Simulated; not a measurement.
Data:

CaS (rock salt, space group No. 225), a = 5.699 Å, b = 5.699 Å, c = 5.699 Å, α = 90.00°, β = 90.00°, γ = 90.00°; the cell used has 2 atoms.

This is the HSE06-relaxed structure.

Q: All from plane-wave PAW HSE06, unless another level is named. Estimate the Bader charges.

A: Ca +1.53, S -1.53 e.

Space group Fm-3m (rock salt). The cell was relaxed with HSE06 under the symmetry of its start.

Potentials: the later of the program's two PAW sets.
